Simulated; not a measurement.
SiO2 (space group P6_222)

```
CELL_PARAMETERS angstrom
      5.08001     0.00000     0.00000
     -2.54000     4.39942     0.00000
      0.00000     0.00000     5.55889
ATOMIC_POSITIONS crystal
  Si 0.00000 0.50000 0.66667
  Si 0.50000 0.00000 0.00000
  Si 0.50000 0.50000 0.33333
  O  0.79225 0.58451 0.50000
  O  0.20775 0.79225 0.83333
  O  0.41549 0.20775 0.16667
  O  0.20775 0.41549 0.50000
  O  0.79225 0.20775 0.83333
  O  0.58451 0.79225 0.16667
```

The slice is a (-1 1 0 2) plane (indices of the conventional cell) through the point (0.792, 0.208, 0.833) (fractional), spanned by u = [110] and v = [1 -1 1] in vectors of this cell: u (5.08 Å) and v (10.41 Å, at 90° to u). It covers one period; positions are fractions (u, v).

Method: PBEsol (plane waves to 420 eV, PAW, scalar-relativistic). k mesh 8×8×6. These are valence fields of a PAW run, semicore shells included where kept as valence: close to a nucleus they are smooth pseudo fields. SiO2 was relaxed with its symmetry unable to fall.

Question: Sketch the electron localisation function (ELF) on this plane as a map.

Answer: 
```
|@@=+@%@=-@|
|+=.-@@@= =|
| -*::**.  |
|-%@#      |
|:%@@-  .: |
|.=#*. :#%#|
|#..   *@%@|
|#..   *@%@|
|:.-:  -%@#|
| .:.   .:.|
|          |
| .*%#:    |
| +@#@*.   |
| *@x@#.   |
| -@@%: :. |
|  -+. -*= |
|     .+*- |
|#*.   .: :|
|@@+ :-:.=@|
|x@*:%@%:*@|
```
Scale: ten equal steps from 0.00 (start of ' ') to 0.85 (end of '@'), in the order ' .:-=+*#%@'. Values: electron localisation function (ELF). The map has 10 points along u (one character each, u = 0 at the left) and 20 along v (v = 0 in the bottom row). Points within 0.3 Å of a nucleus are blanked (x), as the pseudised field means little there.
